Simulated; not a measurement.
BaCuTeF:
Space group P4/nmm, origin choice 1 (No. 129); a = 4.420 Å, b = 4.420 Å, c = 9.426 Å, α = 90.00°, β = 90.00°, γ = 90.00°

| atom | site | symmetry | x | y | z |
|---|---|---|---|---|---|
| Ba | 2c | 4mm | 0.5000 | 0.0000 | 0.3433 |
| Cu | 2a | -4m2 | 0.0000 | 0.0000 | 0.0000 |
| Te | 2c | 4mm | 0.0000 | 0.5000 | 0.1598 |
| F | 2b | -4m2 | 0.5000 | 0.5000 | 0.5000 |

This is the r²SCAN-relaxed structure.

All from r²SCAN in a plane-wave PAW code, unless another level is named. Give the Bader charges.

Ba +1.56, Cu +0.22, Te -0.92, F -0.86 e.

The workflow started from a Materials Project entry (that database holds measured and hypothetical structures alike); the Crystallography Open Database copy checked does not list it. Whether it is the stable phase at ambient conditions was not checked. The r²SCAN relaxation kept the symmetry of its start; whether a distortion lowers the energy is not shown. The run is not spin-polarised. No Hubbard U is applied. Scalar-relativistic: spin–orbit coupling is off unless named, which matters more the heavier the elements.

Potentials: the later of the program's two PAW sets.
